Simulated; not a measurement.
IrF6 in space group Pnma (No. 62; Pearson symbol oP28) under volume change, DFT-r²SCAN+D4 with PAW potentials, shape and atoms relaxed at each volume.

| V (Å³/atom) | E − E(relaxed) (meV/atom) | P (GPa) | gap on the k-mesh (eV) |
|---|---|---|---|
| 12.644 | 5.5 | 1.61 | 1.22 |
| 13.061 | 2.2 | 0.90 | 1.25 |
| 13.478 | 0.5 | 0.42 | 1.28 |
| 13.895 | 0.0 | 0.00 | 1.31 |
| 14.312 | 0.4 | -0.27 | 1.34 |
| 14.729 | 1.4 | -0.44 | 1.36 |
| 15.146 | 2.9 | -0.65 | 1.38 |

Q: What does a third-order Birch–Murnaghan fit give for V₀, B₀ and B′?

A: V₀ = 13.92 Å³/atom, B₀ = 11.0 GPa, B′ = 9.1.

Q: How does the gap respond to pressure near equilibrium?

A: dE_g/d ln V ≈ 0.9 eV, so dE_g/dP = −(dE_g/d ln V)/B₀ ≈ -80 meV/GPa (for the gap sampled on this mesh).

The workflow started from a Materials Project entry (that database holds measured and hypothetical structures alike); the Crystallography Open Database files this formula in space group No. 62, but the cells were not matched. Its standing as an ambient phase is unchecked. The cell was relaxed with r²SCAN+D4 under the symmetry of its start; whether a distortion lowers the energy is not shown. The final state is ferromagnetic, chosen from 4 collinear starts compared on coarse meshes (ties went to the first, and starts can fall back to one state), not a proven ground state. The program gave a warning on the electronic state, which may not be the lowest. No Hubbard U is applied. Scalar-relativistic: spin–orbit coupling is off unless named, which matters more the heavier the elements.

Potentials: the later of the program's two PAW sets.
